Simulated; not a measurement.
Relaxed hypothetical Sb (diamond):

```
Sb
1.0
    0.00000     6.86723     6.86723
    3.43361     3.43361     6.86723
    3.43361     3.43361     0.00000
Sb
4
Direct
  0.00000   0.75000   0.75000
  0.50000   0.75000   0.75000
  0.00000   0.50000   0.50000
  0.50000   0.50000   0.50000
```

A phonon eigenvector at X = (0.5, 0.5, 0.0) is frozen into this cell: atom i moves by Q times the vector below, so Q is the largest atomic displacement, in Å. The cell is held. It is one choice among 2 degenerate patterns. (q is in reciprocal vectors of the primitive cell; the cell shown is doubled to hold the pattern.)

```csv
atom,x,y,z
Sb3,0.000,0.000,1.000
Sb4,0.000,0.000,-1.000
```

Atoms not listed stay in place.

These are PBEsol (plane waves to 420 eV, PAW, scalar-relativistic) values and carry that method's errors. k mesh 12×12×12 (Γ-centred), Fermi-Dirac smearing 0.05 eV. The energy includes the smearing's −TS. With partly filled bands, energies and forces of such displacements shift with the k mesh and the smearing. Sb was placed on the diamond prototype; in this space group it isn't among the measured cells at hand, so it is a hypothetical phase, unless it forms under other conditions; the measured ambient cells at hand have space group No. 166. Sb was relaxed with its symmetry unable to fall, and DFPT gives it imaginary modes at X (about 20i cm⁻¹) and L (about 15i cm⁻¹), other than the one frozen here: at this level the structure is a saddle, not a minimum, whatever the shape of this one curve. Spin-orbit coupling is left out, though Sb is heavy. ΔE is measured from the undisplaced structure.

```tsv
Q (Å)	ΔE (meV/cell)	−dE/dQ from forces (eV/Å)
-0.180	105	1.273
-0.150	71	1.005
-0.120	44	0.768
-0.090	24	0.557
-0.060	11	0.361
-0.030	3	0.177
0.000	0	0.000
0.030	3	-0.177
0.060	11	-0.361
0.090	24	-0.557
0.120	44	-0.768
0.150	71	-1.005
0.180	105	-1.273
```

What the scan shows:

The energy at Q = 0.180 Å is 105 meV/cell. Space group of the distorted cell: P-4m2 (No. 115), lowered from Fd-3m. Symmetry of the curve: even: the same for both signs. Shape of the curve: a single well with its minimum at or next to zero displacement. Harmonic wavenumber from the curvature (finite differences): 81 cm⁻¹. Wavenumber by perturbation theory (DFPT, on another k mesh): 88 cm⁻¹.

(For displaced atoms, the force is minus the slope of the energy, and its curvature is a force constant, which sets phonon frequencies.)
